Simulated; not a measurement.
TiPbO3 (cubic perovskite)

```
CELL_PARAMETERS angstrom
      7.93308     0.00000     0.00000
      0.00000     3.96654     0.00000
      0.00000     0.00000     3.96654
ATOMIC_POSITIONS crystal
  Pb 0.00000 0.00000 0.00000
  Pb 0.50000 0.00000 0.00000
  Ti 0.25000 0.50000 0.50000
  Ti 0.75000 0.50000 0.50000
  O  0.00000 0.50000 0.50000
  O  0.50000 0.50000 0.50000
  O  0.25000 0.50000 0.00000
  O  0.75000 0.50000 0.00000
  O  0.25000 0.00000 0.50000
  O  0.75000 0.00000 0.50000
```

The atoms are displaced by Q × the pattern below (from a DFPT mode at X = (0.5, 0.0, 0.0), largest move 1; Q in Å), at fixed cell. It is one choice among 2 degenerate patterns. (q is in reciprocal vectors of the primitive cell; the cell shown is doubled to hold the pattern.)

```json
[
 {"atom": "Ti3", "x": "0.000", "y": "0.000", "z": "-1.000"},
 {"atom": "Ti4", "x": "0.000", "y": "0.000", "z": "1.000"},
 {"atom": "O7", "x": "0.000", "y": "0.000", "z": "0.665"},
 {"atom": "O8", "x": "0.000", "y": "0.000", "z": "-0.665"},
 {"atom": "O9", "x": "0.000", "y": "0.000", "z": "0.665"},
 {"atom": "O10", "x": "0.000", "y": "0.000", "z": "-0.665"}
]
```

Atoms not listed stay in place.

Computed with PBE (plane waves to 420 eV, PAW, scalar-relativistic). k mesh 4×8×8 (Γ-centred), Fermi-Dirac smearing 0.05 eV. Energies are smeared free energies. Spin-orbit coupling is left out, though Pb is heavy. The PAW data are the program's earlier set. This is a high-temperature form of TiPbO3. TiPbO3 is run without spin polarisation. TiPbO3 was relaxed with its symmetry unable to fall. ΔE is measured from the undisplaced structure.

```csv
Q (Å),ΔE (meV/cell)
-0.1100,46.9
-0.0917,16.1
-0.0733,1.3
-0.0550,withheld
-0.0367,-2.8
-0.0183,-0.9
0.0000,0.0
0.0183,-0.9
0.0367,-2.8
0.0550,withheld
0.0733,1.3
0.0917,16.1
0.1100,46.9
```

Problem. Fit an even polynomial form (powers 2, 4) to the given rows and predict ΔE at Q = 0.0550.

Solution. Least squares on the 11 given rows: ΔE = (-2643)·Q² + (539300)·Q⁴, in meV/cell with Q in Å; root-mean-square residual 0.14 meV/cell. At 0.0550 the fit gives -3.1 meV/cell; the calculation gives -3.3 meV/cell, so the interpolation is off by 0.2 (+6.1 %). The quadratic term alone would give -8.0 meV/cell: it is negative, as the undisplaced cell is unstable along this move.

(A displaced cell: forces are minus the slopes of the energy, force constants its curvatures, and phonons follow from these.)
